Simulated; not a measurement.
Si2W in space group P6_222 (No. 180; Si on 6j, W on 3d) at seven volumes, PBEsol in a plane-wave PAW code, shape and atoms relaxed at each. One row is withheld.

```tsv
V (Å³/atom)	P (GPa)
12.112	27.19
12.511	16.63
12.910	7.64
13.310	-0.01
13.709	-6.51
14.108	?
14.507	-16.68
```

Problem. Fit the shown pressures and predict the withheld one.

Solution. P = (3/2)B₀(x^(7/2) − x^(5/2))[1 + (3/4)(B′ − 4)(x − 1)] with x = (V₀/V)^(2/3). Least squares on the six rows gives V₀ = 13.309 Å³/atom, B₀ = 234 GPa, B′ = 4.41. At V = 14.108, x = 0.9619 and P = -12.00 GPa. The run itself gave -12.02 GPa.

The first step of the workflow began from a Materials Project structure, measured or hypothetical; the Crystallography Open Database copy checked does not list it. It is not the phase usual at ambient conditions (space group No. 139). Symmetry was held in the PBEsol relaxation; of distortions, only those at the zone centre were tested. The run is not spin-polarised. Spin–orbit coupling is left out wherever it is not named.

Potentials: the earlier of the program's two PAW sets. The files were generated under PBE; for other functionals the program regenerates the frozen cores, and for LDA and PBEsol the local potential too.
